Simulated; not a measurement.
Problem. CdSiP2 (chalcopyrite, I-42d) is relaxed with PBE (plane waves, PAW). What lattice parameters of the conventional cell result?

Solution. a = 5.724 Å, c = 10.582 Å.

Problem. Give the free coordinates with the occupied sites.

Solution. In one choice of origin and axes:

```
atom  site  symmetry       x       y       z
----  ----  --------  ------  ------  ------
Cd      4a      -4..  0.0000  0.0000  0.0000
Si      4b      -4..  0.0000  0.0000  0.5000
P       8d       .2.  0.2500  0.2044  0.3750
```

Problem. Is it a metal or does it have a gap at this level?

Solution. A gap of 1.42 eV, direct.

The PBE relaxation kept the symmetry of its start. Spin–orbit coupling is left out wherever it is not named.

Potentials: the later of the program's two PAW sets.
